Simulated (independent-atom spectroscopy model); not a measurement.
Model calculation of the refractive index n = 1 − δ + i β from Henke atomic scattering factors, independent atoms; the tables cover 30 eV to 30 keV.

The intended calculation: Tb₂AlFe₃, density 8.461 g/cm³, photon energy 12398.4 eV.

Q: This was typed. What does the program do?

```yaml
formula: Tb2AlFe3
density: -8.461   # g/cm3
photon_energy: 12398.4   # eV
```

A: It refuses the input: density must be positive. The density has a minus sign. The sound input gives δ = 9.841e-06 and β = 8.740e-07.
